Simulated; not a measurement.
# KH: phonons across the zone

These are results of DFT PBE, scalar-relativistic, plane waves, PAW, not measurements. Cutoff 420 eV, 6×6×4 k-points (Γ-centred), fixed occupations. No spin polarisation. Phonons by linear response, acoustic sum rule imposed.

Relaxed structure:
```yaml
crystal:
  lattice:
    - [5.70342, 0.00000, -0.00123]
    - [0.00000, 4.02207, 0.00000]
    - [-2.84874, 0.00000, 6.49963]
  atoms:
    - { symbol: K, position: [0.45783, 0.50000, 0.46418] }
    - { symbol: K, position: [0.09244, 0.50000, 0.83908] }
    - { symbol: K, position: [0.74267, 0.00000, 0.12752] }
    - { symbol: H, position: [0.59302, 0.50000, 0.86985] }
    - { symbol: H, position: [0.86777, 0.00000, 0.53921] }
    - { symbol: H, position: [0.24627, 0.00000, 0.16016] }
```

The cell was found from a structure generator's guess, not taken from experiment. The q mesh is coarse, so values between its points are rough.

Force constants from linear response on a 1×2×1 q mesh.

Path: Γ–Z–D–B–Γ–A–E–Z–C2–Y2–Γ. Only the points of the 1×2×1 mesh were computed; the rest is interpolation, which is rough on so few points. On the mesh no mode is imaginary. Distance along the path (Å⁻¹), then the branches (cm⁻¹, negative for imaginary; the LO field is included):
```
0.000  0 0 0 48 82 92 117 120 139 341 363 492 530 545 588 696 730 760
0.195  17 20 42 60 90 94 116 119 138 343 389 491 526 563 581 687 720 760
0.391  40 40 75 80 92 107 113 116 135 347 443 489 517 564 606 669 696 757
0.586  56 61 83 89 101 105 116 121 134 352 487 490 505 550 637 661 679 747
0.781  64 76 80 87 97 111 116 126 134 353 491 495 506 545 638 653 694 736
0.902  63 73 78 87 97 110 117 128 134 352 491 497 509 547 636 642 700 737
1.023  62 68 74 86 97 108 119 130 136 350 492 502 516 555 621 629 710 740
1.144  58 64 70 86 98 108 120 132 137 347 492 507 526 564 602 619 716 742
1.264  56 64 68 85 98 108 120 133 138 346 492 509 531 569 593 614 717 744
1.460  57 64 69 80 100 104 120 128 133 349 477 501 539 568 584 625 727 740
1.655  59 64 70 73 83 110 112 119 124 354 448 466 516 569 607 634 734 756
1.850  37 62 64 67 78 97 99 117 127 356 382 451 458 591 615 643 741 795
2.046  -20 55 63 67 77 88 96 118 128 341 361 416 456 596 613 650 748 815
2.166  -19 51 54 73 78 78 105 119 130 340 357 417 463 596 613 650 744 816
2.287  -15 35 51 52 80 85 113 120 134 339 350 417 480 596 607 653 735 818
2.408  -8 16 28 48 81 91 117 120 138 338 344 418 500 594 597 664 723 821
2.529  0 0 0 46 82 93 118 121 139 338 341 418 510 586 597 671 716 822
2.604  -5 4 15 47 81 94 116 121 139 338 418 445 529 586 597 670 720 761
2.755  10 14 40 49 79 85 104 120 140 338 418 429 528 579 596 674 732 763
2.905  1 25 50 61 70 75 89 115 139 339 405 417 529 571 595 679 742 772
3.055  -32 36 48 63 72 73 84 107 140 340 388 417 530 566 594 683 744 782
3.228  -38 43 51 66 67 73 89 104 139 349 386 421 529 566 595 683 741 780
3.424  -48 52 65 70 74 78 102 103 135 377 415 445 525 571 599 686 721 753
3.619  -51 36 67 73 87 91 112 119 132 379 450 485 523 555 618 683 704 729
3.814  -43 -18 69 72 88 102 121 123 137 376 461 511 525 538 638 659 690 737
3.987  -31 -27 67 74 87 103 121 125 138 375 464 510 528 535 644 651 690 739
4.137  36 37 65 80 84 105 120 126 136 369 472 506 522 538 645 648 692 737
4.288  57 68 71 82 87 107 118 127 134 361 483 500 513 542 644 648 694 736
4.438  63 76 80 85 96 111 116 126 134 354 490 496 507 544 639 653 694 736
4.588  63 76 80 85 95 111 117 126 133 355 490 495 507 546 638 653 694 736
4.739  57 68 77 84 87 110 120 124 130 363 481 494 519 551 638 649 690 737
4.889  38 38 71 89 90 108 120 122 128 375 466 495 540 559 631 646 680 742
5.040  -21 -21 69 94 95 108 116 118 129 383 455 496 558 565 621 646 669 747
5.212  -31 -19 68 90 100 106 115 117 128 386 451 498 551 572 616 652 670 746
5.408  -33 22 69 80 92 100 113 115 121 393 439 502 513 566 610 672 698 737
5.603  -25 35 66 69 77 79 98 116 127 402 406 451 522 540 609 700 720 749
5.798  10 38 42 48 69 78 84 118 132 351 407 420 524 532 597 717 731 775
5.971  13 33 43 47 70 76 83 119 132 341 410 416 520 538 594 718 734 778
6.121  4 27 44 60 70 78 87 121 135 340 417 426 511 552 595 712 732 770
6.272  -3 17 40 46 80 86 104 121 138 339 417 450 502 568 596 703 726 760
6.422  -1 6 14 46 81 96 116 120 139 338 418 470 494 581 597 695 718 756
```

Timing: a run of the PBE phonon calculation behind this took 4 min of wall time on 4 threads of Arm Neoverse V1, with a peak memory of 1.3 GiB. Launch command: `dft run input.yaml --threads 4 --pin off --max-ram 8192MiB --backend cpu --events-out ev --progress --plain --runs-dir out`. The host was shared, and the program was a development build.
